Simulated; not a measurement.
Ga (α-Ga, Cmce) at seven volumes, plane-wave PAW PBEsol, shape and atoms relaxed at each. One row is withheld.

| V (Å³/atom) | P (GPa) |
|---|---|
| 17.362 | 7.17 |
| 17.935 | 4.33 |
| 18.507 | ? |
| 19.079 | 0.00 |
| 19.652 | -1.64 |
| 20.224 | -3.00 |
| 20.796 | -4.13 |

Fit the shown pressures and predict the withheld one.

P = (3/2)B₀(x^(7/2) − x^(5/2))[1 + (3/4)(B′ − 4)(x − 1)] with x = (V₀/V)^(2/3). Least squares on the six rows gives V₀ = 19.079 Å³/atom, B₀ = 59.7 GPa, B′ = 5.11. At V = 18.507, x = 1.0205 and P = 1.96 GPa. The run itself gave 1.97 GPa.

Symmetry was held in the PBEsol relaxation; of distortions, only those at the zone centre were tested.

Potentials: the earlier of the program's two PAW sets. The files were generated under PBE; for other functionals the program regenerates the frozen cores, and for LDA and PBEsol the local potential too.
